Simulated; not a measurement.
Data:

K₂PdBr₄:
```yaml
crystal:
  lattice:
    - [7.51238, 0.00000, 0.00000]
    - [0.00000, 7.51238, 0.00000]
    - [0.00000, 0.00000, 4.38349]
  atoms:
    - { symbol: K, position: [0.00000, 0.50000, 0.50000] }
    - { symbol: K, position: [0.50000, 0.00000, 0.50000] }
    - { symbol: Pd, position: [0.00000, 0.00000, 0.00000] }
    - { symbol: Br, position: [0.76955, 0.76955, 0.00000] }
    - { symbol: Br, position: [0.23045, 0.23045, 0.00000] }
    - { symbol: Br, position: [0.23045, 0.76955, 0.00000] }
    - { symbol: Br, position: [0.76955, 0.23045, 0.00000] }
```

This is the HSE06-relaxed structure.

Task: All from HSE06 (plane waves, PAW), unless another level is named. Estimate the band gap.

Result: 2.66 eV (smallest direct gap 2.69 eV).

Task: And the conduction-band minimum?

Result: at M.

Task: Give the valence-band maximum.

Result: at X.

Space group P4/mmm. The workflow started from a Materials Project entry (that database holds measured and hypothetical structures alike); the Crystallography Open Database files this formula in space group No. 123, but the cells were not matched. Its standing as an ambient phase is unchecked. Symmetry was held in the HSE06 relaxation; whether a distortion lowers the energy is not shown. No spin polarisation was allowed. The hybrid was solved on a coarse mesh, the path and, where they were found, the r²SCAN edge points; its band edges are the extreme levels among these. Spin–orbit coupling is left out wherever it is not named.

Potentials: the later of the program's two PAW sets.
